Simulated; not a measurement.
# ZrS2 (3R-MoS2 type): G0W0 against its settings

ZrS2 (3R-MoS2 type), relaxed with r2SCAN+rVV10; one-shot G0W0 without spin-orbit coupling. Spin-unpolarised throughout. Whether this structure exists isn't addressed.

```cif
data_structure
_symmetry_space_group_name_H-M 'R3m:H'
_symmetry_Int_Tables_number 160
_cell_length_a 3.5648
_cell_length_b 3.5648
_cell_length_c 18.5184
_cell_angle_alpha 90.000
_cell_angle_beta 90.000
_cell_angle_gamma 120.000
_cell_volume 203.80
loop_
_atom_site_label
_atom_site_type_symbol
_atom_site_symmetry_multiplicity
_atom_site_Wyckoff_symbol
_atom_site_fract_x
_atom_site_fract_y
_atom_site_fract_z
_atom_site_occupancy
Zr1 Zr 3 a 0.00000 0.00000 0.00012 1
S1 S 3 a 0.33333 0.66667 0.24877 1
S2 S 3 a 0.66667 0.33333 0.08444 1
```

Gaps are read over the mesh points alone. G0W0 values are finite-basis, finite-mesh values.
```
 start       potentials      frequency model   mesh  empty bands  screening cutoff (eV)  Kohn-Sham gap (eV)  G0W0 gap (eV)
   PBE              PAW  contour deformation  6×6×6          154                    100                0.21           0.95
   PBE              PAW  contour deformation  6×6×6          372                    180                0.21           1.05
   PBE              PAW  contour deformation  6×6×6          722                    260                0.21           1.08
 HSE06              PAW  contour deformation  6×6×6          372                    180                0.97           1.35
r2SCAN              PAW  contour deformation  6×6×6          372                    180                0.48           1.15
  PBE0              PAW  contour deformation  6×6×6          372                    180                1.65           1.54
   PBE              PAW     Godby-Needs pole  6×6×6          372                    180                0.21           1.01
   PBE              PAW  contour deformation  8×8×8          110                     80                0.19           0.88
   PBE  norm-conserving  contour deformation  6×6×6          372                    180                0.21           1.04
```

The quasiparticle gap on this mesh is 1.08 eV (Γ to k = (1/6, 1/6, -1/3)), against 0.21 eV from PBE: +0.87 eV. Renormalisation factors Z lie between 0.68 and 0.74.

Raising bands and cutoff together moves the gap by +0.10 eV (100 to 180 eV), then +0.03 eV (180 to 260 eV); the last step is small, which bounds nothing strictly. Starting from HSE06 (0.97 eV against PBE's 0.21 eV) gives 1.35 eV, +0.30 eV from G0W0@PBE at the same screening cutoff. Starting from r2SCAN (0.48 eV against PBE's 0.21 eV) gives 1.15 eV, +0.10 eV from G0W0@PBE at the same screening cutoff. Starting from PBE0 (1.65 eV against PBE's 0.21 eV) gives 1.54 eV, +0.49 eV from G0W0@PBE at the same screening cutoff. The Godby-Needs plasmon pole differs from contour deformation by -0.04 eV. Norm-conserving potentials (wave cutoff 898 eV against 420 eV) shift the quasiparticle gap by -0.01 eV and the PBE gap by 0.00 eV. r2SCAN runs take a wave cutoff of 500 eV.

Coordinates of k points refer to the reciprocal vectors of the primitive cell of the runs.

Cost: 9 timed runs behind this (inputs of 3 atoms) needed 1.7 to 5.4 min of wall time each (median 3.4 min), on one NVIDIA H100 GPU, with 2 threads of AMD EPYC 7R13 (Zen 3). The hosts were shared with other jobs. The program was a development build.
